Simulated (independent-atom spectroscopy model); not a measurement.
k-ratios are calculated against notional pure-element standards by Monte Carlo with 8000 tracks; absorption is included, secondary fluorescence is not, and H to Be give no line.

Question: At 15 keV and take-off angle 40° a compound of density 6.255 g/cm³ gives the k-ratios Fe Kα 0.630, Si Kα 0.263. It holds only these elements. What is its simplest formula?

Answer: The composition follows by iterating the matrix correction: FeSi, with mass fractions Fe 66.5 %, Si 33.5 %. The matrix corrections, mass fraction over k-ratio, are Fe 1.06, Si 1.27; the escaping fractions of the generated X-rays are Fe 0.98, Si 0.67.

Run: 0.51 s of CPU time on 1 thread of Intel(R) Xeon(R) Processor @ 2.60GHz (shared host), peak memory 0.87 GiB. The time includes the standards where they had not yet been cached.
